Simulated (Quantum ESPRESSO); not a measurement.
```
Rb2O
1.0
    2.35245     1.35819     3.89317
   -2.35245     1.35819     3.89317
    0.00000    -2.71638     3.89317
O Rb
1 2
Cartesian
  0.00000   0.00000   0.00000
  0.00000   0.00000   2.91858
  0.00000   0.00000   8.76093
```

Cell and atoms were relaxed with PBEsol from Materials Project entry mp-753746, within its symmetry.

### Question
What does PBEsol (pw.x of Quantum ESPRESSO, ONCV potentials, scalar-relativistic) give for the electronic structure near the Fermi level?

### Answer
The PBEsol gap is indirect, 1.49 eV, from F to Γ; the smallest direct gap is 2.21 eV. 

The structure is a Materials Project entry; no match was found in the copy of COD used, and its stability was not checked.
